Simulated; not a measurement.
Level of theory: DFT PBE, scalar-relativistic, plane waves, PAW. Settings: cutoff 420 eV, Γ-centred meshes spaced at most about 0.3 Å⁻¹ (2π included), Gaussian smearing. No spin polarisation.

All energies are static (0 K, no zero-point motion).

Two forms of CaHfF₆ were relaxed alike.

1.

```
CELL_PARAMETERS angstrom
0.00000 3.42525 3.42525
3.42525 0.00000 3.42525
3.42525 3.42525 0.00000
ATOMIC_POSITIONS crystal
Ca 0.50000 0.50000 0.50000
Hf 0.00000 0.00000 0.00000
F 0.50000 0.00000 0.00000
F 0.00000 0.50000 0.50000
F 0.00000 0.50000 0.00000
F 0.50000 0.00000 0.50000
F 0.00000 0.00000 0.50000
F 0.50000 0.50000 0.00000
```

2.

```
CELL_PARAMETERS angstrom
4.33098 0.00000 0.00000
0.00000 4.33098 0.00000
0.00000 0.00000 4.33098
ATOMIC_POSITIONS crystal
Ca 0.00000 0.00000 0.00000
Hf 0.50000 0.50000 0.50000
F 0.00000 0.50000 0.74392
F 0.50000 0.25607 0.00000
F 0.74392 0.00000 0.50000
F 0.00000 0.50000 0.25607
F 0.50000 0.74392 0.00000
F 0.25607 0.00000 0.50000
```

Question: Which form is favoured at zero pressure, and by what margin per atom?

Answer: Cell 2 is lower, by 195 meV/atom. Cell 1 has space group Fm-3m (No. 225), 10.0 Å³/atom and a gap of 2.61 eV on its mesh; cell 2 has space group Pm-3 (No. 200), 10.2 Å³/atom and a gap of 3.29 eV. In cell 1, around Ca lie 12 F at 2.42 Å and 6 Hf at 3.43 Å; around Hf lie 12 F at 2.42 Å and 6 Ca at 3.43 Å; F has 2 Ca at 2.42 Å, 2 Hf at 2.42 Å and 8 F at 2.42 Å. In cell 2, Ca is surrounded by 12 F at 2.43 Å and 8 Hf at 3.75 Å; Hf is surrounded by 12 F at 2.41 Å and 8 Ca at 3.75 Å; F has 2 F at 2.11–2.22 Å, 2 Hf at 2.41 Å, 2 Ca at 2.43 Å and 8 F at 2.65 Å. Both come from invented guesses.

Spin–orbit coupling, which can matter for Hf, is left out. Kohn–Sham gaps at this level usually fall short of measured ones. Cells relaxed within their symmetry can be saddle points.
